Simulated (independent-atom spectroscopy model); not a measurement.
X-ray reflectivity of Ru / SrTiO₃

Calculated: specular X-ray reflectivity by Parratt recursion with Névot-Croce roughness and Henke factors; no beam divergence or background; θ is the grazing angle of incidence, not 2θ. Photon energy 8047.8 eV; layers from the top.

| layer | density (g/cm³) | thickness (nm) | roughness of its top (nm) |
| --- | --- | --- | --- |
| Ru | 11.36 | 5.38 | 0.88 |
| SrTiO₃ | 5.12 | substrate | 0.39 |

(θ (°), log₁₀ R): (0.100, -0.02), (0.150, -0.03), (0.200, -0.04), (0.250, -0.05), (0.300, -0.08), (0.350, -0.23), (0.400, -0.36), (0.450, -0.51), (0.500, -0.68), (0.550, -0.88), (0.600, -1.09), (0.650, -1.34), (0.700, -1.61), (0.750, -1.94), (0.800, -2.32), (0.850, -2.82), (0.900, -3.58), (0.950, -4.55), (1.000, -3.69), (1.050, -3.33), (1.100, -3.18), (1.150, -3.12), (1.200, -3.13), (1.250, -3.19), (1.300, -3.28), (1.350, -3.40), (1.400, -3.56), (1.450, -3.74), (1.500, -3.96), (1.550, -4.20), (1.600, -4.44), (1.650, -4.64), (1.700, -4.74), (1.750, -4.74), (1.800, -4.71), (1.850, -4.68), (1.900, -4.67), (1.950, -4.69), (2.000, -4.73), (2.050, -4.79), (2.100, -4.87), (2.150, -4.95), (2.200, -5.05), (2.250, -5.15), (2.300, -5.24), (2.350, -5.34), (2.400, -5.42), (2.450, -5.49), (2.500, -5.56), (2.550, -5.62), (2.600, -5.68), (2.650, -5.74), (2.700, -5.80), (2.750, -5.86), (2.800, -5.93), (2.850, -6.00), (2.900, -6.06), (2.950, -6.14), (3.000, -6.21), (3.050, -6.28)

The reflectivity stays below one half from 0.4° on. Away from its ends the grid shows 2 minima deeper than 0.02 in log₁₀ R, and log₁₀ R is -6.3 at 3.05°.
